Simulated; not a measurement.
CdPt₅As (space group P4/mmm)

```yaml
crystal:
  lattice:
    - [3.98187, 0.00000, 0.00000]
    - [0.00000, 3.98187, 0.00000]
    - [0.00000, 0.00000, 7.22343]
  atoms:
    - { symbol: Cd, position: [0.50000, 0.50000, 0.00000] }
    - { symbol: As, position: [0.00000, 0.00000, 0.50000] }
    - { symbol: Pt, position: [0.00000, 0.50000, 0.28653] }
    - { symbol: Pt, position: [0.00000, 0.50000, 0.71347] }
    - { symbol: Pt, position: [0.50000, 0.00000, 0.28653] }
    - { symbol: Pt, position: [0.50000, 0.00000, 0.71347] }
    - { symbol: Pt, position: [0.00000, 0.00000, 0.00000] }
```

The slice is a (001) plane (indices of the conventional cell) through the point (0.500, 0.500, 0.000) (fractional), spanned by u = [100] and v = [010] in vectors of this cell: u (3.98 Å) and v (3.98 Å, at 90° to u). It covers one period; positions are fractions (u, v).

Computed with r2SCAN (plane waves to 500 eV, PAW, scalar-relativistic). k mesh 12×12×7. Near the nuclei the fields are pseudised (PAW); where an atom keeps semicore shells as valence, they peak there. CdPt5As is run without spin polarisation. CdPt5As was relaxed with its symmetry unable to fall. Spin-orbit coupling is left out, though Pt is heavy. This structure of CdPt5As comes from the Materials Project and wasn't matched to a measured cell, so whether it has been observed is unchecked.

Three fields on this plane, each scaled to ten steps between its own extremes (0 low, 9 high; the total valence density on a logarithmic scale, the potential cut 8 eV below its top; x marks points blanked near nuclei; v = 0 in the bottom row):

Map A
```
|xxxxxxx742100000001247xxxxxx|
|xxxxxxx742110000011247xxxxxx|
|xxxxxxx642211111112246xxxxxx|
|xxxxxx75332223332223357xxxxx|
|xxxxx8643334444444333468xxxx|
|xxxx765444566777665444567xxx|
|x7765444567899x9987654445677|
|54443345689xxxxxxx9865433444|
|2222334689xxxxxxxxx986433222|
|111223579xxxxxxxxxxx97532211|
|00112468xxxxxxxxxxxxx8642110|
|00012469xxxxxxxxxxxxx9642100|
|00013479xxxxxxxxxxxxx9743100|
|0001347xxxxxxxxxxxxxxx743100|
|00013479xxxxxxxxxxxxx9743100|
|00012469xxxxxxxxxxxxx9642100|
|00112468xxxxxxxxxxxxx8642110|
|111223579xxxxxxxxxxx97532211|
|2222334689xxxxxxxxx986433222|
|54443345689xxxxxxx9865433444|
|x7765444567899x9987654445677|
|xxxx765444566777665444567xxx|
|xxxxx8643334444444333468xxxx|
|xxxxxx75332223332223357xxxxx|
|xxxxxxx642211111112246xxxxxx|
|xxxxxxx742110000011247xxxxxx|
|xxxxxxx742100000001247xxxxxx|
|xxxxxxxx5210000000125xxxxxxx|
```

Map B
```
|xxxxxxx015789999987510xxxxxx|
|xxxxxxx025789999987520xxxxxx|
|xxxxxxx035788999887530xxxxxx|
|xxxxxx01467777777776410xxxxx|
|xxxxx0034566655566654300xxxx|
|xxxx002455432212234554200xxx|
|x0001344431000x0001344431000|
|11234454200xxxxxxx0024544321|
|5555655300xxxxxxxxx003556555|
|777776410xxxxxxxxxxx01467777|
|88887630xxxxxxxxxxxxx0367888|
|99987620xxxxxxxxxxxxx0267899|
|99997520xxxxxxxxxxxxx0257999|
|9999751xxxxxxxxxxxxxxx157999|
|99997520xxxxxxxxxxxxx0257999|
|99987620xxxxxxxxxxxxx0267899|
|88887630xxxxxxxxxxxxx0367888|
|777776410xxxxxxxxxxx01467777|
|5555655300xxxxxxxxx003556555|
|11234454200xxxxxxx0024544321|
|x0001344431000x0001344431000|
|xxxx002455432212234554200xxx|
|xxxxx0034566655566654300xxxx|
|xxxxxx01467777777776410xxxxx|
|xxxxxxx035788999887530xxxxxx|
|xxxxxxx025789999987520xxxxxx|
|xxxxxxx015789999987510xxxxxx|
|xxxxxxxx1578999998751xxxxxxx|
```

Map C
```
|xxxxxxx300000000000003xxxxxx|
|xxxxxxx200000000000002xxxxxx|
|xxxxxxx100112222211001xxxxxx|
|xxxxxx20012333333321002xxxxx|
|xxxxx3101344555554431013xxxx|
|xxxx210134566666665431012xxx|
|x3210013467889x9887643100123|
|00000134679xxxxxxx9764310000|
|0000134679xxxxxxxxx976431000|
|000124579xxxxxxxxxxx97542100|
|00013468xxxxxxxxxxxxx8643100|
|00023568xxxxxxxxxxxxx8653200|
|00023569xxxxxxxxxxxxx9653200|
|0002356xxxxxxxxxxxxxxx653200|
|00023569xxxxxxxxxxxxx9653200|
|00023568xxxxxxxxxxxxx8653200|
|00013468xxxxxxxxxxxxx8643100|
|000124579xxxxxxxxxxx97542100|
|0000134679xxxxxxxxx976431000|
|00000134679xxxxxxx9764310000|
|x3210013467889x9887643100123|
|xxxx210134566666665431012xxx|
|xxxxx3101344555554431013xxxx|
|xxxxxx20012333333321002xxxxx|
|xxxxxxx100112222211001xxxxxx|
|xxxxxxx200000000000002xxxxxx|
|xxxxxxx300000000000003xxxxxx|
|xxxxxxxx0000000000000xxxxxxx|
```

Task: Assign the maps to these fields: electron localisation function (ELF); valence electron density; electrostatic potential energy of an electron, from the cell's mean.

Result: A is the valence electron density; B is the electrostatic potential energy of an electron, from the cell's mean; C is the electron localisation function (ELF).
